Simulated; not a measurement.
W$_{2}$H$_{2}$NO$_{2}$:
```xyz
7
Lattice="3.0109 0.0000 0.0000 -1.5054 2.6075 0.0000 0.0000 0.0000 41.0000" Properties=species:S:1:pos:R:3 pbc="T T F"
H      0.0000     0.0000    16.8422
O      0.0000     0.0000    17.8273
W      1.5054     0.8692    19.3040
N      0.0000     0.0000    20.5000
W      0.0000     1.7383    21.6960
O      0.0000     0.0000    23.1727
H      0.0000     0.0000    24.1578
```
Free-standing layer in the xy plane with vacuum along z and no interaction between images.

Relaxed with PBE.

Decompose the optical modes at Γ and say which are infrared and Raman allowed.

Point group -3m: 3A1g + 3A2u + 3Eg + 3Eu. Infrared: A2u, Eu. Raman: A1g, Eg.

Assign frequencies (DFPT, plane-wave PAW PBE).

Eu 14i, Eg 84, Eg 133, Eu 147, A1g 159, A1g 421, A2u 427, Eu 457, Eg 462, A2u 568, A1g 3367, A2u 3371 cm⁻¹.

Space group P-3m1 (M2XT2 MXene (hcp sites)-type). The layer was typed in or built on a layer type; whether it exists free-standing was not checked. The PBE relaxation kept the symmetry of its start; phonons show weakly imaginary modes. The workflow began spin-polarised and lost its moments. No Hubbard U is applied. As this level gives no gap, phonon frequencies hold no LO–TO term and depend on the k-mesh and smearing (Fermi–Dirac, 0.1 eV here). Scalar-relativistic: spin–orbit coupling is off unless named, which matters more the heavier the elements.

Potentials: the later of the program's two PAW sets.
